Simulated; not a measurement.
TaN₄Si₂:
```
CELL_PARAMETERS angstrom
      2.96705     0.00000     0.00000
     -1.48353     2.56954     0.00000
      0.00000     0.00000    40.00000
ATOMIC_POSITIONS crystal
  N  0.33333 0.66667 0.41251
  Si 0.66667 0.33333 0.42476
  N  0.66667 0.33333 0.46853
  Ta 0.00000 0.00000 0.50000
  N  0.66667 0.33333 0.53147
  Si 0.66667 0.33333 0.57524
  N  0.33333 0.66667 0.58749
```
Free-standing layer in the xy plane with vacuum along z and no interaction between images.

Relaxed with PBE.

Problem. All from DFT-PBE with PAW potentials, unless another level is named. Give the electronic character.

Solution. metallic.

Problem. Next, the gap with spin–orbit coupling?

Solution. none.

Problem. And the work function?

Solution. 5.55 eV.

Space group P-6m2 (MA2Z4 (prismatic core, outer Z over the empty site)-type). The layer was typed in or built on a layer type; whether it exists free-standing was not checked. Symmetry was held in the PBE relaxation; whether a distortion lowers the energy is not shown. The workflow began spin-polarised and lost its moments. The cell computed holds one Ta atom, so no antiferromagnetic order was within reach. Scalar-relativistic: spin–orbit coupling is off unless named, which matters more the heavier the elements.

Potentials: the later of the program's two PAW sets.
